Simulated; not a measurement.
Is this Si4B stable against decomposition?

Method: DFT PBE, scalar-relativistic, plane waves, PAW. Settings: cutoff 420 eV, Γ-centred meshes spaced at most about 0.3 Å⁻¹, and about 0.25 Å⁻¹ or finer for metals (2π included), Gaussian smearing. No spin polarisation.

Energies over the elements count from the elements' standard structures at the same level, with no fitted energy shifts.

Temperature and zero-point effects are left out.

The competitors are the elements and 2 reference phases of this chemical system (from databases or known types: SiB3, SiB6), relaxed at the same level; other known phases may be missing.

The candidate was reached from: random cell.

```
Si B
1.0
     5.09185    0.00000    0.00000
    -2.54593    4.40967    0.00000
     0.00000    0.00000    3.84836
Si B
4 1
Direct
  0.50000 0.00000 0.00000
  0.00000 0.50000 0.00000
  0.50000 0.50000 0.00000
  0.00000 0.00000 0.00000
  0.00000 0.00000 0.50000
```

The lowest competing mixture at this composition:

```tsv
phase	space group	source	share of atoms	ΔE_f (eV/atom)
Si	-	element	0.7333	-0.0007
SiB3	Imma (No. 74)	Materials Project	0.2667	-0.040
```

The lowest database cell of Si (-0.0007) lies slightly below the reference, hence the non-zero entry.

Task: What are the hull's energy here, the candidate's formation energy and its margin?

Result: The hull lies at -0.011 eV/atom, the weighted sum of the last column. The candidate has 1.096 eV/atom, which is 1.11 eV/atom above it. The candidate matches no cell in the subsets of the Crystallography Open Database and the Materials Project at hand. A phase this far over the hull is unlikely to be made. It holds Si–Si nets (shortest 2.55 Å).
